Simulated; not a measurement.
SrAl₃: competing structures

Method: DFT PBE, scalar-relativistic, plane waves, PAW. Settings: cutoff 420 eV, Γ-centred meshes spaced at most about 0.3 Å⁻¹, and about 0.25 Å⁻¹ or finer for metals (2π included), Gaussian smearing. No spin polarisation.

Energies over the elements count from the elements' standard structures at the same level, with no fitted energy shifts.

All energies are static (0 K, no zero-point motion). Larger cells and other orderings weren't all tried, so the list isn't exhaustive.

Invented guesses were relaxed alike, and ends that match in structure were merged. ΔE counts from the first row. Coordination counts all near atoms (those within 1.25 times the shortest distance at each site; a plus sign parts nearer from farther groups; a slash parts the counts of unlike sites). The ends were matched against large subsets of the Crystallography Open Database and the Materials Project, so a missing match doesn't prove that a structure is unreported.

```json
{"#": "1", "reached from": "Nd3Ga type (Pm-3m)", "type and space group": "Cu3Au (L1_2), Pm-3m (No. 221)", "atoms": "4", "Å³/atom": "22.4", "coordination": "Sr 12, Al 12", "ΔE (meV/atom)": "0", "gap on mesh (eV)": "0.00", "in databases": "no match"}
{"#": "2", "reached from": "V3Os type (Fm-3m)", "type and space group": "BiF3 (D0_3), Fm-3m (No. 225)", "atoms": "4", "Å³/atom": "22.5", "coordination": "Sr 8+6, Al 8+6", "ΔE (meV/atom)": "80", "gap on mesh (eV)": "0.00", "in databases": "no match"}
{"#": "3", "reached from": "random cell", "type and space group": "P6/mmm (No. 191)", "atoms": "4", "Å³/atom": "24.1", "coordination": "Sr 8, Al 8", "ΔE (meV/atom)": "399", "gap on mesh (eV)": "0.00", "in databases": "no match"}
{"#": "4", "reached from": "random cell", "type and space group": "Li3N, P6/mmm (No. 191)", "atoms": "4", "Å³/atom": "38.1", "coordination": "Sr 8, Al 2/6", "ΔE (meV/atom)": "879", "gap on mesh (eV)": "0.00", "in databases": "no match"}
```

The lowest: Space group Pm-3m (No. 221), cubic, a = 4.472 Å. Sr is surrounded by 12 Al at 3.16 Å; Al is surrounded by 4 Sr at 3.16 Å and 8 Al at 3.16 Å. Its energy over the elements is +0.01 eV/atom. The formation energy is too near zero to say whether this cell lies below the elements. An observed structure of this formula, if there is one, may be missing.

```cif
data_structure
_symmetry_space_group_name_H-M 'Pm-3m'
_symmetry_Int_Tables_number 221
_cell_length_a 4.4722
_cell_length_b 4.4722
_cell_length_c 4.4722
_cell_angle_alpha 90.000
_cell_angle_beta 90.000
_cell_angle_gamma 90.000
_cell_volume 89.45
loop_
_atom_site_label
_atom_site_type_symbol
_atom_site_symmetry_multiplicity
_atom_site_Wyckoff_symbol
_atom_site_fract_x
_atom_site_fract_y
_atom_site_fract_z
_atom_site_occupancy
Sr1 Sr 1 a 0.00000 0.00000 0.00000 1
Al1 Al 3 c 0.50000 0.50000 0.00000 1
```

The second: Space group Fm-3m (No. 225), cubic, a = 7.117 Å. Sr is surrounded by 8 Al at 3.08 Å and 6 Al at 3.56 Å; around Al on a site of symmetry -43m lie 4 Al at 3.08 Å, 4 Sr at 3.08 Å and 6 Al at 3.56 Å; around Al on a site of symmetry m-3m lie 8 Al at 3.08 Å and 6 Sr at 3.56 Å. Counting all near atoms, the first has Sr 12, Al 12 and the second has Sr 8+6, Al 8+6. Shaken at random and relaxed again, row 1 came back. Cells without such a test can be saddle points. Some candidate types were left out of the draw beforehand, so a known form may be missing.
